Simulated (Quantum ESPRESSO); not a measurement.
```yaml
crystal:
  lattice:
    - [4.56923, -1.94931, 0.00000]
    - [4.56923, 1.94931, 0.00000]
    - [-0.87922, 0.00000, 5.06464]
  atoms:
    - { symbol: Li, position: [0.19268, 0.05832, 0.36755] }
    - { symbol: Li, position: [0.94168, 0.80732, 0.63245] }
    - { symbol: Be, position: [0.34695, 0.09731, 0.84965] }
    - { symbol: Be, position: [0.90269, 0.65305, 0.15035] }
    - { symbol: H, position: [0.14012, 0.01288, 0.72355] }
    - { symbol: H, position: [0.98712, 0.85988, 0.27645] }
    - { symbol: H, position: [0.38207, 0.26195, 0.67025] }
    - { symbol: H, position: [0.73805, 0.61793, 0.32975] }
    - { symbol: H, position: [0.25460, 0.27006, 0.11194] }
    - { symbol: H, position: [0.72994, 0.74540, 0.88806] }
```
Geometry: a computed entry of the Materials Project; it was not checked against measured cells. It is LiBeH3 in C2; whether this form has been observed was not checked. Stability against distortions was not tested.

A lattice sum over point charges, one formal value an element (Li +1, Be +2, H -1), with no Sternheimer factor, costs far less than a self-consistent run. Taken along the main axis of each site's self-consistent tensor, it gives:

| site | V along that axis, point charges (a.u.) |
|---|---|
| Be (atoms 3, 4) | 0.039 |
| H1 (atoms 5, 6) | 0.213 |
| H2 (atoms 7, 8) | 0.148 |
| H3 (atoms 9, 10) | 0.200 |

Problem. How do the values of the PAW reconstruction of the field gradient on a scalar-relativistic PBE ground state (a modified build of Quantum ESPRESSO, JTH datasets) compare?

Solution. 
```
site  Vzz, PAW (a.u.)  PAW over point charges
----  ---------------  ----------------------
Be              0.047                     1.2
H1              0.120                     0.6
H2              0.078                     0.5
H3              0.116                     0.6
```
  Cores are frozen. Against all-electron runs on small test molecules, this scheme's |Vzz| missed by −3 to +1 % on H. Be had no test against all-electron runs.
